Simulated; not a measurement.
Data:

Gd:
```
CELL_PARAMETERS angstrom
      3.54016     0.00000     0.00000
     -1.77008     3.06587     0.00000
      0.00000     0.00000     5.65793
ATOMIC_POSITIONS crystal
  Gd 0.33333 0.66667 0.50000
  Gd 0.66667 0.33333 0.00000
```
The run is spin-polarised.

This is the PBE+D3(BJ)-relaxed structure.

Q: All from the unnamed program at the PBE+D3(BJ) level (PAW), unless another level is named. Predict the magnetic order.

A: antiferromagnetic.

Space group P6_3/mmc (hcp (Mg type)). The PBE+D3(BJ) relaxation kept the symmetry of its start, as lowered by the spin order. Spin order of the final state: antiferromagnetic, chosen from 5 collinear starts compared on coarse meshes (ties went to the first, and starts can fall back to one state), not a proven ground state. Textbook magnetic order: ferromagnetic. The 4f shell is in the valence, and the state reached may lie above the lowest one. No Hubbard U is applied. The pairwise dispersion correction was not fitted to metals. Spin–orbit coupling is left out wherever it is not named.

Potentials: the earlier of the program's two PAW sets.
